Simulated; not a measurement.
Si (Ia-3), relaxed and computed with several functionals (plane waves, PAW).

```csv
functional,a (Å),B₀ by P(V) fit (GPa)
PBEsol,6.603,89.9
PBE,6.660,84.1
r²SCAN,6.647,91.4
```

Not the usual ambient phase: Si, Ia-3 (Si on 16c). All cells were relaxed under the symmetry of their starts (and spin orders); stability against distortions was not tested throughout.

Potentials: the later of the program's two PAW sets.

The program is a plane-wave DFT code.
